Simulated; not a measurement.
BaRh₂:
```yaml
crystal:
  lattice:
    - [0.00000, 3.93192, 3.93192]
    - [3.93192, 0.00000, 3.93192]
    - [3.93192, 3.93192, 0.00000]
  atoms:
    - { symbol: Ba, position: [0.00000, 0.00000, 0.00000] }
    - { symbol: Ba, position: [0.25000, 0.25000, 0.25000] }
    - { symbol: Rh, position: [0.62500, 0.62500, 0.12500] }
    - { symbol: Rh, position: [0.62500, 0.12500, 0.62500] }
    - { symbol: Rh, position: [0.62500, 0.62500, 0.62500] }
    - { symbol: Rh, position: [0.12500, 0.62500, 0.62500] }
```

Relaxed with r²SCAN. The run started spin-polarised and ended ferromagnetic. Special points in fractions of this cell's reciprocal vectors: Γ (0.000, 0.000, 0.000); X (0.500, 0.000, 0.500); U (0.625, 0.250, 0.625); K (0.375, 0.375, 0.750); L (0.500, 0.500, 0.500); W (0.500, 0.250, 0.750).

List the band energies nearest the Fermi level at these points for DFT-r²SCAN with PAW potentials.

In eV from the Fermi level; about four levels below and three above (degenerate sets whole), none deeper than 8.9 eV; points with the same levels are listed once.

```
k                            below                     above
---  -----------------------------  ------------------------
Γ ↑  -0.62 -0.62 -0.62 -0.57 -0.57  0.70 0.70 1.32 1.32 1.32
X ↑        -0.51 -0.51 -0.42 -0.42       2.57 2.57 3.40 3.40
U ↑        -0.76 -0.62 -0.54 -0.37            0.05 1.85 3.03
L ↑        -0.60 -0.60 -0.31 -0.31            1.32 2.41 2.41
W ↑        -0.56 -0.56 -0.02 -0.02       2.37 2.37 3.50 3.50
Γ ↓  -0.29 -0.29 -0.29 -0.13 -0.13  0.67 0.67 1.63 1.63 1.63
X ↓        -0.26 -0.26 -0.01 -0.01       2.61 2.61 3.55 3.55
U ↓        -0.71 -0.50 -0.46 -0.39            0.10 0.39 1.97
L ↓  -1.08 -1.08 -0.40 -0.40 -0.39            0.11 0.11 1.63
W ↓        -0.52 -0.52 -0.41 -0.41       0.35 0.35 2.47 2.47
```

Space group Fd-3m (cubic Laves (MgCu2 type)). The workflow started from a Materials Project entry (that database holds measured and hypothetical structures alike); the Crystallography Open Database copy checked does not list it. Its standing as an ambient phase is unchecked. The cell was relaxed with r²SCAN under the symmetry of its start; whether a distortion lowers the energy is not shown. Magnetic state: ferromagnetic (1.05 μB per cell on a 9×9×9 k-mesh with 0.1 eV Gaussian smearing), the only order run, not a proven ground state. Other orbital occupations within this spin state were not tried. Scalar-relativistic: spin–orbit coupling is off unless named, which matters more the heavier the elements.

Potentials: the later of the program's two PAW sets.
